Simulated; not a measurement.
The relaxed structure here is a generated cell of InSb: the first start was made by placing the elements on the sites of a structure type, and the end was not matched to a known phase here, so it may be hypothetical. Known forms of InSb include space group No. 216.

The end point of a relaxation of InSb. These are r2SCAN (plane waves to 500 eV, PAW, scalar-relativistic) values and carry that method's errors.

```cif
data_InSb
_chemical_formula_sum 'In1 Sb1'
_space_group_name_H-M_alt 'P 1'
_space_group_IT_number 1
_cell_length_a 4.24522
_cell_length_b 4.24522
_cell_length_c 3.74854
_cell_angle_alpha 90.000
_cell_angle_beta 90.000
_cell_angle_gamma 120.000
loop_
_space_group_symop_operation_xyz
  'x, y, z'
loop_
_atom_site_label
_atom_site_type_symbol
_atom_site_fract_x
_atom_site_fract_y
_atom_site_fract_z
_atom_site_occupancy
In1 In 0.00000 0.00000 0.00000 1
Sb1 Sb 0.33333 0.66667 0.50000 1
```

Task: Find the space group and the Wyckoff positions (tolerance 0.01 Å).

Result: Space group P-6m2 (No. 187); a = b = 4.245 Å, c = 3.749 Å, α = β = 90.00°, γ = 120.00°

| atom | site | symmetry | x | y | z |
|---|---|---|---|---|---|
| In | 1a | -6m2 | 0.0000 | 0.0000 | 0.0000 |
| Sb | 1d | -6m2 | 0.3333 | 0.6667 | 0.5000 |

This is the AFLOW prototype AB_hP2_187_d_a (B_h, as in WC).

Task: Give the shortest distances between elements (the closest pairs, up to four, under 3.6 Å).

Result: In–Sb 3.09 Å.

The volume per atom is 29.25 Å³, the band gap is zero (metallic) and the density of states at the Fermi level comes out as about 0.36 states/eV/atom (0.05 eV Fermi–Dirac broadening, 13×13×12 k-mesh).

No spin polarisation in the result.

The run could not lose the symmetry of its start, so the end can be a saddle point.

All atoms sit on sites fixed by symmetry, so only the cell could relax.
